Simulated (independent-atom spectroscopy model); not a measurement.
Simulated ion backscattering from a thin film (Rutherford cross sections with L'Ecuyer screening, mean atomic weights, no energy loss or resonances); ideal resolution, and atoms about as light as the ion give no peak. Conditions: 2 MeV ⁴He ions, scattering angle 150°.

Q: Which composition gives this spectrum?

```
energy (keV)  relative intensity
        1530                59.6
        1824               100.0
```

In this model the signal per atom, relative to the largest, is 0.155 for the peak at 1530, 1.00 for the peak at 1824.

A. Dy₂Fe₁₇
B. DyFe₃
C. Dy₆Fe₂₃
D. DyFe₅

A: C. Assignments: 1530 Fe, 1824 Dy. Intensity over signal per atom gives Fe 59.6/0.155 ≈ 380, Dy 100.0/1.00 ≈ 100, in the ratio 23 : 6.
